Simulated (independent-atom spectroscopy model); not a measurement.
## X-ray reflectivity of CaF₂ / SrTiO₃

Calculated: specular X-ray reflectivity by Parratt recursion with Névot-Croce roughness and Henke factors; no beam divergence or background; θ is the grazing angle of incidence, not 2θ. Photon energy 8047.8 eV; layers from the top.

```tsv
layer	density (g/cm³)	thickness (nm)	roughness of its top (nm)
CaF₂	2.79	14.9	0.48
SrTiO₃	5.12	substrate	0.29
```

(θ (°), log₁₀ R): (0.100, -0.01), (0.150, -0.02), (0.200, -0.04), (0.250, -0.10), (0.300, -0.52), (0.350, -0.97), (0.400, -1.32), (0.450, -1.98), (0.500, -3.85), (0.550, -2.67), (0.600, -2.35), (0.650, -2.43), (0.700, -2.79), (0.750, -3.66), (0.800, -4.08), (0.850, -3.28), (0.900, -3.12), (0.950, -3.25), (1.000, -3.68), (1.050, -4.89), (1.100, -4.38), (1.150, -3.82), (1.200, -3.72), (1.250, -3.89), (1.300, -4.39), (1.350, -6.28), (1.400, -4.73), (1.450, -4.28), (1.500, -4.22), (1.550, -4.43), (1.600, -4.99), (1.650, -7.37), (1.700, -5.08), (1.750, -4.71), (1.800, -4.68), (1.850, -4.91), (1.900, -5.54), (1.950, -6.62), (2.000, -5.42), (2.050, -5.11), (2.100, -5.11), (2.150, -5.37), (2.200, -6.01), (2.250, -6.53), (2.300, -5.75), (2.350, -5.50), (2.400, -5.52), (2.450, -5.79), (2.500, -6.40), (2.550, -6.61), (2.600, -6.07), (2.650, -5.87), (2.700, -5.92), (2.750, -6.19), (2.800, -6.70), (2.850, -6.76), (2.900, -6.38), (2.950, -6.23), (3.000, -6.30), (3.050, -6.56)

The reflectivity stays below one half from 0.3° on. Away from its ends the grid shows 9 minima deeper than 0.02 in log₁₀ R, and log₁₀ R is -6.6 at 3.05°.
